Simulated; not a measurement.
Hg (diamond, space group No. 227) under volume change, plane-wave PAW PBE, scaled uniformly.

```
V (Å³/atom)  E − E(relaxed) (meV/atom)  P (GPa)  gap on the k-mesh (eV)
-----------  -------------------------  -------  ----------------------
51.110                             3.9     0.28                    0.00
52.795                             ___      ___                     ___
54.480                             0.4     0.07                    0.18
56.165                             0.0     0.00                    0.39
57.850                             ___      ___                     ___
59.535                             1.0    -0.09                    0.75
61.220                             2.2    -0.12                    0.92
```

Problem. What belongs in the gaps?

Solution. 
- 52.795, E − E(relaxed) (meV/atom): 1.6
- 52.795, P (GPa): 0.16
- 52.795, gap on the k-mesh (eV): 0.00
- 57.850, E − E(relaxed) (meV/atom): 0.3
- 57.850, P (GPa): -0.05
- 57.850, gap on the k-mesh (eV): 0.58

Problem. What does a third-order Birch–Murnaghan fit give for V₀, B₀ and B′?

Solution. V₀ = 56.20 Å³/atom, B₀ = 2.0 GPa, B′ = 7.8.

Space group Fd-3m (diamond). The start of the workflow was typed in or built on a structure type; neither database checked (COD, Materials Project) lists it. It is not the usual solid phase (space group No. 166). The cell was relaxed with PBE under the symmetry of its start; whether a distortion lowers the energy is not shown. Occupations were held fixed by band count at every volume. At 51.110 and 52.795 Å³/atom the bands overlap, so the energies and pressures there, which enter the fit, are not those of a metal filled up to its Fermi level. The substance is a gas or liquid at ambient conditions. Scalar-relativistic: spin–orbit coupling is off unless named, which matters more the heavier the elements.

Potentials: the later of the program's two PAW sets.
